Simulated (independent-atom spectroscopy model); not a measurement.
Simulated without chemical shifts from Dirac-Slater cross sections, dipole angular factors and TPP-2M paths; analyser transmission is flat. The TPP-2M gap parameter is set to 0, which shortens the paths if the solid is an insulator. Listed are full shells bound by more than 14 eV, with kinetic energy above 150 eV and area above 1 % of the strongest (a doublet is listed only if both partners pass the cuts on binding and kinetic energy, and then whole if its stronger partner passes 1 %); Auger lines and the 2s levels of N, O and F are left out, and shallow levels are bands in real solids. Conditions: photon energy 1486.7 eV, 54.7° between source and analyser; density 6.395 g/cm³.

Problem. Every element of the compound shows at least one peak. Which elements are present, and in what ratio?

```tsv
binding energy (eV)	relative intensity
21.1	4.4
37.5	1.5
120.5	47.2
162.5	3.2
163.6	1.6
224.6	18.3
230.9	4.0
243.3	8.6
319.2	7.0
532.0	13.1
980.4	100.0
1003.3	67.1
```

In this model the signal per atom, relative to the largest, is 1.00 for the peak at 980.4, 0.0796 for the peak at 230.9, 0.131 for the peak at 532.0.

Solution. Nd₂SO₂. Assignments: 21.1 Nd 5p, 37.5 Nd 5s, 120.5 Nd 4d, 162.5 S 2p3/2, 163.6 S 2p1/2, 224.6 Nd 4p3/2, 230.9 S 2s, 243.3 Nd 4p1/2, 319.2 Nd 4s, 532.0 O 1s, 980.4 Nd 3d5/2, 1003.3 Nd 3d3/2. Intensity over signal per atom gives Nd 100.0/1.00 ≈ 100, S 4.0/0.0796 ≈ 50, O 13.1/0.131 ≈ 100, in the ratio 2 : 1 : 2.
